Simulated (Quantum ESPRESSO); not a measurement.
Field gradients of ZrSeS from PBE PAW (JTH datasets; density from pw.x of a modified build of Quantum ESPRESSO, gradients reconstructed from it by a script). The input of pw.x:

```
&CONTROL
  calculation = 'scf'
  prefix = 'x'
  pseudo_dir = './pseudo'
  outdir = './out'
  tprnfor = .true.
/
&SYSTEM
  ibrav = 0
  nat = 3
  ntyp = 3
  ecutwfc = 40
  ecutrho = 160
  occupations = 'fixed'
  nbnd = 16
/
&ELECTRONS
  conv_thr = 1e-11
/
ATOMIC_SPECIES
Zr 91.224 Zr.GGA_PBE-JTH.UPF
Se 78.971 Se.GGA_PBE-JTH.UPF
S 32.060 S.GGA_PBE-JTH.UPF
CELL_PARAMETERS angstrom
    3.750020179830     0.000000000000     0.000000000000
   -1.875010089915     3.247612740437     0.000000000000
    0.000000000000     0.000000000000     6.234820000000
ATOMIC_POSITIONS crystal
Zr     0.000000000000     0.000000000000     0.012510000000
Se     0.666666666667     0.333333333333     0.753380000000
S      0.333333333333     0.666666666667     0.234110000000
K_POINTS automatic
7 7 4 0 0 0
```
Geometry: a computed entry of the Materials Project; it was not checked against measured cells. It is ZrSeS in P3m1; whether this form has been observed was not checked. Stability against distortions was not tested. Forces on the atoms reach 0.12 eV/Å at this level. The layers lie 3.2 Å apart; this gap hangs on dispersion, and neither it nor the stacking was checked against the measured crystal. The run has no spin polarisation.

Vzz is the sum of three terms, each taken along its main axis: the smooth valence density, the ions (nucleus and frozen core) with the augmentation charges of all other spheres, and the all-electron minus smooth density in the atom's own sphere. The split hangs on the datasets.  Cores are frozen. Against all-electron runs on small test molecules, this scheme's |Vzz| missed by −3 % on S. Zr, Se had no test against all-electron runs.

```json
[
 {"site": "Zr (atom 1)", "smooth valence density": "0.189", "ions and other spheres": "-0.192", "own sphere": "[?]", "Vzz (a.u.)": "[?]"},
 {"site": "Se (atom 2)", "smooth valence density": "-0.022", "ions and other spheres": "0.019", "own sphere": "[?]", "Vzz (a.u.)": "[?]"},
 {"site": "S (atom 3)", "smooth valence density": "0.075", "ions and other spheres": "-0.060", "own sphere": "[?]", "Vzz (a.u.)": "[?]"}
]
```

Task: Fill in the missing entries.

Result: 
- Zr (atom 1), own sphere: -0.107
- Zr (atom 1), Vzz (a.u.): -0.110
- Se (atom 2), own sphere: -0.205
- Se (atom 2), Vzz (a.u.): -0.208
- S (atom 3), own sphere: 0.031
- S (atom 3), Vzz (a.u.): 0.045
